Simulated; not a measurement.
AlP: a form to analyse

Here is the system:

```
CELL_PARAMETERS angstrom
      3.11912     0.00000     0.00000
      0.00000     3.11912     0.00000
      0.00000     0.00000     3.11912
ATOMIC_POSITIONS crystal
  Al 0.00000 0.00000 0.00000
  P  0.50000 0.50000 0.50000
```

### Question
Reduce this cell to its standard setting and name the space group.

### Answer
Cubic, point group m-3m, Pearson symbol cP2, CsCl type structure; the primitive cell holds 2 atoms. Sites, in one of the equivalent choices of origin:

Space group Pm-3m (No. 221); a = 3.119 Å, b = 3.119 Å, c = 3.119 Å, α = 90.00°, β = 90.00°, γ = 90.00°

| atom | site | symmetry | x | y | z |
|---|---|---|---|---|---|
| Al | 1a | m-3m | 0.0000 | 0.0000 | 0.0000 |
| P | 1b | m-3m | 0.5000 | 0.5000 | 0.5000 |

Cell and atoms are relaxed ones (PBE, not spin-polarised, no dispersion term). This is a model phase: the elements were set into a structure type, and it need not exist. (spglib and pymatgen; tolerance 0.01 Å.)
